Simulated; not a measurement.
Molecular dynamics on a 2×2×1 supercell (32 atoms) of LiLaSO (P4/nmm), relaxed with r2SCAN. Forces come from PBEsol in a plane-wave code: a Nosé-Hoover thermostat at fixed volume, 200 K, steps of 1 fs. Spin polarisation is off, nuclei are classical, and the run is far too short for thermal averages.

```yaml
crystal:
  lattice:
    - [8.0296810487, 0.0, 0.0]
    - [0.0, 8.0296810487, 0.0]
    - [0.0, 0.0, 8.7544323848]
  atoms:
    - { symbol: Li, position: [0.25, 0.25, 0.5] }
    - { symbol: Li, position: [0.0, 0.0, 0.5] }
    - { symbol: La, position: [0.0, 0.25, 0.8573538595] }
    - { symbol: La, position: [0.25, 0.0, 0.1426461405] }
    - { symbol: S, position: [0.25, 0.0, 0.6608647731] }
    - { symbol: S, position: [0.0, 0.25, 0.3391352269] }
    - { symbol: O, position: [0.0, 0.0, 0.0] }
    - { symbol: O, position: [0.25, 0.25, 0.0] }
    - { symbol: Li, position: [0.25, 0.75, 0.5] }
    - { symbol: Li, position: [0.0, 0.5, 0.5] }
    - { symbol: La, position: [0.0, 0.75, 0.8573538595] }
    - { symbol: La, position: [0.25, 0.5, 0.1426461405] }
    - { symbol: S, position: [0.25, 0.5, 0.6608647731] }
    - { symbol: S, position: [0.0, 0.75, 0.3391352269] }
    - { symbol: O, position: [0.0, 0.5, 0.0] }
    - { symbol: O, position: [0.25, 0.75, 0.0] }
    - { symbol: Li, position: [0.75, 0.25, 0.5] }
    - { symbol: Li, position: [0.5, 0.0, 0.5] }
    - { symbol: La, position: [0.5, 0.25, 0.8573538595] }
    - { symbol: La, position: [0.75, 0.0, 0.1426461405] }
    - { symbol: S, position: [0.75, 0.0, 0.6608647731] }
    - { symbol: S, position: [0.5, 0.25, 0.3391352269] }
    - { symbol: O, position: [0.5, 0.0, 0.0] }
    - { symbol: O, position: [0.75, 0.25, 0.0] }
    - { symbol: Li, position: [0.75, 0.75, 0.5] }
    - { symbol: Li, position: [0.5, 0.5, 0.5] }
    - { symbol: La, position: [0.5, 0.75, 0.8573538595] }
    - { symbol: La, position: [0.75, 0.5, 0.1426461405] }
    - { symbol: S, position: [0.75, 0.5, 0.6608647731] }
    - { symbol: S, position: [0.5, 0.75, 0.3391352269] }
    - { symbol: O, position: [0.5, 0.5, 0.0] }
    - { symbol: O, position: [0.75, 0.75, 0.0] }
kpoints:
  mp_grid: { grid: [2, 2, 2] }
hamiltonian:
  xc: pbesol
scf:
  occupations: { method: fermi_dirac, width: 0.02 }
md:
  ensemble: nvt_nose_hoover
  temperature: 200
  timestep: 1.0
  n_steps: 40
  initial_velocities: maxwell_boltzmann
  seed: 6147
```

Command: `dft run input.yaml --threads 4 --pin off --max-ram 4608MiB --backend cpu --events-out ev --progress --plain --runs-dir out`. It ended after 7.6 min on 4 threads of Arm Neoverse N1, on a shared host, load about 0.9 per core; peak host memory 2.5 GiB.

```tsv
step	t (fs)	T (K)	free energy F from step 0 (meV/atom)	kinetic energy (meV/atom)	largest force (eV/Å)
0	0	200	0.0	25.0	0.21
1	1	199	0.1	24.9	0.23
2	2	197	0.3	24.7	0.25
3	3	194	0.7	24.3	0.27
4	4	190	1.2	23.8	0.29
5	5	185	1.9	23.2	0.32
6	6	179	2.6	22.5	0.37
7	7	173	3.4	21.6	0.43
8	8	165	4.4	20.7	0.48
9	9	157	5.3	19.7	0.53
10	10	149	6.4	18.7	0.58
11	11	141	7.4	17.6	0.62
12	12	132	8.5	16.6	0.66
13	13	124	9.5	15.5	0.69
14	14	116	10.6	14.5	0.72
15	15	108	11.5	13.5	0.74
16	16	101	12.5	12.6	0.76
17	17	94	13.3	11.8	0.77
18	18	88	14.1	11.1	0.78
19	19	83	14.7	10.4	0.78
20	20	79	15.3	9.9	0.77
21	21	75	15.7	9.4	0.79
22	22	73	16.1	9.1	0.82
23	23	71	16.3	8.9	0.85
24	24	70	16.4	8.8	0.87
25	25	70	16.4	8.8	0.90
26	26	71	16.4	8.8	0.91
27	27	72	16.2	9.0	0.93
28	28	74	16.0	9.3	0.94
29	29	77	15.7	9.6	0.96
30	30	79	15.3	9.9	0.96
31	31	83	15.0	10.4	0.97
32	32	86	14.6	10.8	0.97
33	33	90	14.1	11.2	0.97
34	34	93	13.7	11.7	0.97
35	35	97	13.3	12.2	0.96
36	36	101	12.9	12.6	0.98
```

The temperature starts at 200 K, is lowest at step 25 (70 K, 25 fs) and ends at 101 K. The thermostat hasn't had time to restore it. The atoms start on their lattice sites with kinetic energy alone, so much of it first passes into potential energy. By the last step the atoms have moved 0.08 Å in the root mean square, the drift of the whole cell taken out, 0.15 Å at most. The job's limit cut the run after 36 of 40 steps.

Positions (Å) and forces (eV/Å) at step 36:
```
Li   1.924   1.982   4.397     0.285  -0.037  -0.132
Li   0.030   0.037   4.471    -0.087  -0.051  -0.131
La  -0.049   2.024   7.562     0.840  -0.289  -0.355
La   2.088  -0.024   1.189    -0.620   0.287   0.203
S    2.102   0.004   5.841    -0.411  -0.122   0.033
S   -0.060   2.035   2.997     0.209  -0.183  -0.255
O    0.026  -0.025   0.020    -0.146   0.094  -0.066
O    2.031   1.994  -0.031    -0.083   0.192   0.252
Li   1.948   6.003   4.476     0.221   0.026  -0.211
Li   0.043   3.982   4.382    -0.055   0.105  -0.050
La  -0.044   6.033   7.498    -0.243   0.161   0.265
La   2.001   4.050   1.209     0.038  -0.509   0.263
S    2.115   3.931   5.710    -0.230   0.298   0.393
S   -0.003   6.062   3.044     0.189  -0.026  -0.331
O    0.000   4.050   0.032    -0.104  -0.141  -0.186
O    2.003   5.969  -0.078    -0.075   0.367   0.207
Li   5.993   1.975   4.415     0.085   0.038  -0.092
Li   3.956  -0.022   4.332     0.147   0.089   0.116
La   4.062   2.013   7.539    -0.493  -0.215  -0.579
La   6.019  -0.013   1.302     0.385  -0.108  -0.238
S    5.974   0.020   5.801     0.194  -0.138   0.116
S    4.051   1.983   2.954    -0.185  -0.030  -0.317
O    4.071  -0.020   0.005    -0.266   0.092  -0.036
O    6.060   2.034  -0.027    -0.312  -0.130   0.436
Li   6.015   6.053   4.271    -0.039  -0.011   0.287
Li   4.087   3.944   4.313    -0.154   0.199   0.033
La   3.958   5.996   7.502     0.885   0.255  -0.345
La   6.005   4.004   1.240     0.129   0.388   0.304
S    6.068   4.031   5.680    -0.083   0.052   0.554
S    4.005   6.081   2.901    -0.083  -0.264  -0.024
O    4.018   4.029  -0.035     0.034  -0.125   0.237
O    6.023   6.042   0.070     0.028  -0.265  -0.348
```
